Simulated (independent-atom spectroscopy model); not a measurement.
**X-ray reflectivity of InSb / SrTiO₃**

Calculated: specular X-ray reflectivity by Parratt recursion with Névot-Croce roughness and Henke factors; no beam divergence or background; θ is the grazing angle of incidence, not 2θ. Photon energy 17479.3 eV; layers from the top.

```
 layer  density (g/cm³)  thickness (nm)  roughness of its top (nm)
  InSb             5.32            8.57                       0.49
SrTiO₃             5.12       substrate                       0.99
```

| θ (°) | log₁₀ R |
| --- | --- |
| 0.1 | -0.03 |
| 0.15 | -0.56 |
| 0.2 | -1.62 |
| 0.25 | -2.08 |
| 0.3 | -2.46 |
| 0.35 | -2.83 |
| 0.4 | -3.14 |
| 0.45 | -3.37 |
| 0.5 | -3.59 |
| 0.55 | -3.83 |
| 0.6 | -4.06 |
| 0.65 | -4.26 |
| 0.7 | -4.45 |
| 0.75 | -4.64 |
| 0.8 | -4.84 |
| 0.85 | -5.03 |
| 0.9 | -5.22 |
| 0.95 | -5.40 |
| 1 | -5.59 |
| 1.05 | -5.78 |
| 1.1 | -5.97 |
| 1.15 | -6.16 |
| 1.2 | -6.35 |
| 1.25 | -6.54 |
| 1.3 | -6.74 |
| 1.35 | -6.93 |
| 1.4 | -7.13 |
| 1.45 | -7.34 |
| 1.5 | -7.54 |
| 1.55 | -7.75 |
| 1.6 | -7.97 |
| 1.65 | -8.18 |
| 1.7 | -8.40 |
| 1.75 | -8.62 |
| 1.8 | -8.85 |

The reflectivity stays below one half from 0.15° on. Away from its ends the grid shows no minima deeper than 0.02 in log₁₀ R, and log₁₀ R is -8.8 at 1.8°.
